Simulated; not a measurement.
SiS2 (Ibam), relaxed and computed with several functionals (plane waves, PAW).

| functional | a (Å) | c (Å) | V (Å³/atom) | gap (eV) | ΔH_f (eV/atom) | B₀ by P(V) fit (GPa) | electron conductivity mass (mₑ) |
|---|---|---|---|---|---|---|---|
| r²SCAN+D4 | 5.542 | 5.523 | 24.61 | 3.16 | -0.75 | 11.1 | 0.87 |
| PBE | 6.390 | 5.592 | 33.13 | 3.09 | -0.68 | 1.1 | 1.1 |
| LDA | ___ | ___ | ___ | ___ | ___ | ___ | ___ |

Problem. What belongs in the gaps?

Solution. 
- LDA, a (Å): 5.748
- LDA, c (Å): 5.507
- LDA, V (Å³/atom): 22.82
- LDA, gap (eV): 2.46
- LDA, ΔH_f (eV/atom): -0.65
- LDA, B₀ by P(V) fit (GPa): 11.6
- LDA, electron conductivity mass (mₑ): 0.78

Relaxed far from the usual cell of the phase: SiS2, Ibam (S on 8j, Si on 4a) with PBE. Weakly bound layers, chains or molecules computed without a dispersion correction, so cells and soft constants are ill determined: SiS2, Ibam (S on 8j, Si on 4a) with PBE; SiS2, Ibam (S on 8j, Si on 4a) with LDA. All cells were relaxed under the symmetry of their starts (and spin orders); stability against distortions was not tested throughout.

Potentials: the later of the program's two PAW sets.

The program is a plane-wave DFT code.

Formation energies count from the lowest solids of the elements computed at the same level, not from gases.
